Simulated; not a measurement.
Input file for the program:

Input:
```yaml
crystal:
  lattice:
    - [3.5976988486, 0.0, 0.0]
    - [0.0, 3.5976988486, 0.0]
    - [0.0, 0.0, 3.5976988486]
  atoms:
    - { symbol: Er, position: [0.5, 0.5, 0.5] }
    - { symbol: Ag, position: [0.0, 0.0, 0.0] }
kpoints:
  mp_grid: { grid: [11, 11, 11] }
hamiltonian:
  xc: r2scan
  pseudopotentials: { kind: paw }
magnetization: { spin_polarized: true }
scf:
  occupations: { method: gaussian, width: 0.1 }
relax:
  f_tol: 0.01
  max_steps: 60
  cell: { stress_tol: 0.008 }
output: { eigenvalues: true, populations: true }
```

Output (shortened):

```
Er: projections on atomic orbitals take those of the free atom [Kr 4d10] 4f12 5s2 5p6 5d0 6s2, of charge +0.00 (hamiltonian.pseudopotentials.projection_atoms) …
Pseudopotential: Er, paw, valence charge 22
Pseudopotential: Ag, paw, valence charge 19
Functional definition: r2SCAN
Crystal: 2 atoms, lattice volume = 46.567 Å³
Basis set: ecut = 500 eV, 1213 PW (Γ), exchange–correlation on 108×108×108 points (64 copies of the dense FFT grid, shifted against one another)
Bands: 27, of which v1, the nominal top of the filled ones, is band 21 counted from 1 (20 counted from 0)
Symmetry: 48 space group operations
Space group: Pm-3m (ITA 221), of the structure as read, at distance tolerance 3.6e-5 Å
k-points: 56 of 1331
Mixer restart at iter 1: flushing history
spin=Collinear: Kerker preconditioning applied to the charge; magnetization (m = ρ↑ − ρ↓) channel mixes plain (no charge-response kernel on spin).
Mixer restart at iter 4: flushing history
Mixer restart at iter 10: flushing history
Mixer restart at iter 18: flushing history
Mixer restart at iter 19: flushing history
Mixer restart at iter 20: flushing history
SCF 1 converged in 25 iterations: F = -19704.001767 eV  dr2 = 1.31e-8
relax step   1: F+E_penalty+E_count = -19704.00176709 eV  Δ(F+E_penalty+E_count) = +0.000e0 eV  max|allowed force component| = 0.0 eV/Å  Δτ_max = 0.0000 Å  P = -0.168 GPa  Ω = 46.567 Å³  (25 SCF iters, dr2 threshold 1.00e-7 eV, accepted)
Crystal: 2 atoms, lattice volume = 46.391 Å³
Basis set: ecut = 500 eV, 1189 PW (Γ), exchange–correlation on 108×108×108 points (64 copies of the dense FFT grid, shifted against one another)
This step starts from the density that it was given
spin=Collinear: Kerker preconditioning applied to the charge; magnetization (m = ρ↑ − ρ↓) channel mixes plain (no charge-response kernel on spin).
SCF 2 converged in 10 iterations: F = -19704.001864 eV  dr2 = 3.73e-8
relax step   2: F+E_penalty+E_count = -19704.00186447 eV  Δ(F+E_penalty+E_count) = -9.738e-5 eV  max|allowed force component| = 0.0 eV/Å  Δτ_max = 0.0000 Å  P = +0.088 GPa  Ω = 46.391 Å³  energy of the carried Pulay correction = +5.357e-5 eV  (10 SCF iters, …
Crystal: 2 atoms, lattice volume = 46.452 Å³
spin=Collinear: Kerker preconditioning applied to the charge; magnetization (m = ρ↑ − ρ↓) channel mixes plain (no charge-response kernel on spin).
SCF 3 converged in 9 iterations: F = -19704.001863 eV  dr2 = 1.58e-8
relax step   3: F+E_penalty+E_count = -19704.00186257 eV  Δ(F+E_penalty+E_count) = +1.901e-6 eV  max|allowed force component| = 0.0 eV/Å  Δτ_max = 0.0000 Å  P =  0.000 GPa  Ω = 46.452 Å³  energy of the carried Pulay correction = +3.514e-5 eV  (9 SCF iters, …
Crystal: 2 atoms, lattice volume = 46.452 Å³
spin=Collinear: Kerker preconditioning applied to the charge; magnetization (m = ρ↑ − ρ↓) channel mixes plain (no charge-response kernel on spin).
SCF 4 converged in 16 iterations: F = -19704.001821 eV  dr2 = 1.98e-14
relax step   4: F+E_penalty+E_count = -19704.00182119 eV  Δ(F+E_penalty+E_count) = +4.137e-5 eV  max|allowed force component| = 0.0 eV/Å  Δτ_max = 0.0000 Å  P = -0.001 GPa  Ω = 46.452 Å³  stress off target by 7.49e-4 GPa  SCF on the basis re-selected at this …
the relaxation's final electronic state is not compared with the one that a single-point calculation of its input finds at the relaxed geometry …
SCF converged after 16 iterations
Stability not checked (another_mixer)
Magnetization: 2.7821 μB (21.8911 up, 19.1089 down)
Absolute magnetization: 2.8312 μB (∫|ρ↑−ρ↓|, with the PAW one-centre terms)
Spin contamination: 0.0643 ħ² per cell (⟨S²⟩ above its minimum at these occupations)
Per-site moments (μB) at R_I (Å): [(2.791843678466771, 1.2841660627666098), (-0.012267906371508564, 1.2841660627666098)]
Free energy (F): -19704.001821 eV
Harris-Foulkes:  -19704.001821 eV  (|F-HF|=0.00e0)
Internal energy: -19703.986525 eV  (E = F + TS)
E sigma→0 (E₀):  -19703.994173 eV
Entropy (-TS):   -0.015296 eV (-7.648 meV/atom)
Fermi energy:    15.191192 eV
--- Per-component energies (eV) ---
  E_band       = -276.511397
  E_kinetic    = 908.709547
  E_local      = -6660.509790  (includes V_loc(G=0)·N_el)
  E_nonlocal   = 732.961019
  E_hartree    = 2886.687453
  E_xc         = -370.846848
  E_vxc        = -524.317038  (∫ρ·V_xc dr)
  E_paw        = -11056.410778  (= ΣΔE_a)
  E_vpaw       = -541.108579  (= ΣTr[D̂ρ^β])
  E_aug_tail   = 0.000062  (compensation charges beyond the density's cutoff)
  E_vtau       = 34.378464  (kinetic-family band-sum trace: ∫τ·v_τ [+ j·A + Jᵃ·Aᵃ] dr)
  E_ewald      = -6144.709161
  E_core_change = 0.131969  (= ΣΔE_core)
  E_smearing   = -0.015296  (= −TS)
  E_closure    =  0.000000  (closes the sum)
  Σ components = -19704.001821   (vs F -19704.001821, Δ=0.00e0)
--- Forces (eV/Å), atoms counted from 1 ---
  atom   1  Er     0.00000000     0.00000000     0.00000000
  atom   2  Ag     0.00000000     0.00000000     0.00000000
  max |Σ_I F_I| component: 0.0 eV/Å
--- Stress (GPa, compression-positive) ---
       -0.000749       0.000000       0.000000
        0.000000      -0.000749       0.000000
        0.000000       0.000000      -0.000749
  P = ⅓ Tr σ = -0.0007 GPa (-0.007 kbar)
--- Band table (eV; the first three rows and the last of 112) ---
  k-point 0 ↑: bands = ["-80.0817", "-42.6539", "-42.6539", "-42.6539", "-37.4193", "-10.5233", "-10.5233", "-10.5233", "8.1533", "9.2933", "9.2933", "9.8707", "9.8707", "9.8707", "10.1306", "10.1306", "10.1306", "11.0531", "11.0775", "11.0775", "11.0775", …
  k-point 1 ↑: bands = ["-80.0817", "-42.6544", "-42.6538", "-42.6538", "-37.4184", "-10.5451", "-10.5217", "-10.5217", "8.2908", "9.3006", "9.3445", "9.8656", "9.8656", "9.8854", "10.1223", "10.1223", "10.1291", "11.0627", "11.0727", "11.0845", "11.0845", …
  k-point 2 ↑: bands = ["-80.0817", "-42.6557", "-42.6537", "-42.6537", "-37.4160", "-10.6033", "-10.5174", "-10.5174", "8.6859", "9.3186", "9.4915", "9.8503", "9.8503", "9.9275", "10.1029", "10.1029", "10.1252", "11.0605", "11.0884", "11.1029", "11.1029", …
  k-point 55 ↓: bands = ["-80.0860", "-42.6634", "-42.6634", "-42.6634", "-35.8573", "-9.6839", "-9.6838", "-9.6838", "9.6893", "9.7193", "9.7193", "10.5679", "10.5679", "11.4948", "12.5413", "12.5424", "12.5424", "13.6935", "13.9736", "13.9736", "15.4092", …
--- Relaxed structure (3 steps of the walk, 3 accepted, 1 SCFs on fresh bases) ---
  F+E_penalty+E_count = -19704.00182119 eV   max|allowed force component| = 0.0 eV/Å   (the final SCF, on the basis selected at the relaxed cell)
  cell:  # Å, volume = 46.4515 Å³
    - [3.5947327128362865, 0.0, 0.0]
    - [0.0, 3.5947327128362865, 0.0]
    - [0.0, 0.0, 3.5947327128362865]
  atoms:
    - { symbol: Er, position: [0.5, 0.5, 0.5] }
    - { symbol: Ag, position: [0.0, 0.0, 0.0] }
--- Löwdin populations: 2 sites ---
  site symbol       q [e]    m [muB]
     0     Er     22.3608     2.7812
     1     Ag     18.4626    -0.0072
  spilling = 0.004307 (of n_electrons = 41.000000)
```

Cost: about 90 core-seconds (a rough figure) on shared cores.

The first step of the workflow began from a Materials Project structure, measured or hypothetical; the Crystallography Open Database files this formula in space group No. 221, but the cells were not matched. Its standing as an ambient phase is unchecked. Symmetry was held in the r²SCAN relaxation; its stability against distortions is not shown here. The run started spin-polarised, from site moments left out of the input above, and ended ferromagnetic, the only order run, not a proven ground state. The 4f shell is in the valence, and the state reached may lie above the lowest one. No Hubbard U is applied. Spin–orbit coupling is left out wherever it is not named.

Potentials: the later of the program's two PAW sets.

The program is a plane-wave DFT code.
